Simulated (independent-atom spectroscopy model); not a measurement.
# Sr₄Cl₆O: neutron scattering length density

Material: Sr₄Cl₆O, density 3.399 g/cm³ (from a DFT-relaxed cell). Calculated from tabulated bound coherent scattering lengths (real part) and cross sections, with absorption scaled as 1/v; nuclear scattering only.

Input settings:

```yaml
task: "neutron"
elements: ["Sr", "Cl", "O"]
counts: [4, 6, 1]
density: 3.399   # g/cm^3
wavelength: 0.5   # A
hydrogen: "none present"
```

Wavelength 0.5 Å.

- Scattering length density: 3.23 × 10⁻⁶ Å⁻²
- Critical q: 0.0127 Å⁻¹
- Absorption coefficient: 0.203 cm⁻¹
- Incoherent coefficient: 0.113 cm⁻¹
- N × coherent cross section (no crystal structure): 0.347 cm⁻¹
- 1/e length, absorption and incoherent: 31.7 mm
- X-ray scattering length density at Cu Kα (rₑNΣf₁, Henke): 26.2 × 10⁻⁶ Å⁻²
